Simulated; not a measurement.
Se:
```
Se
1.0
    3.75038     0.00000     0.00000
   -1.87519     3.24792     0.00000
    0.00000     0.00000    33.00000
Se
3
Cartesian
  1.87519   1.08264  14.93419
  0.00000   0.00000  16.50000
  0.00000   2.16528  18.06581
```
Free-standing layer in the xy plane with vacuum along z and no interaction between images.

Relaxed with PBE. Special points in fractions of this cell's reciprocal vectors: Γ (0.000, 0.000, 0.000); M (0.500, 0.000, 0.000); K (0.333, 0.333, 0.000).

List the band energies nearest the valence-band maximum at these points for PBE with spin–orbit coupling in a plane-wave PAW code.

In eV from the valence-band maximum; about four levels below and three above (degenerate sets whole), none deeper than 8.9 eV; points with the same levels are listed once.

```csv
k,below,above
Γ,-0.51 -0.51 -0.28 -0.28,0.67 0.67 1.55 1.55
M,-1.05 -1.05 -0.65 -0.65,1.64 1.64 2.62 2.62
K,-1.27 -1.27 -0.55 -0.55,2.48 2.48 2.61 2.61
```

Space group P-3m1 (α-tellurene (1T)-type). The layer was typed in or built on a layer type; whether it exists free-standing was not checked. Symmetry was held in the PBE relaxation; its stability against distortions is not shown here.

Potentials: the later of the program's two PAW sets.
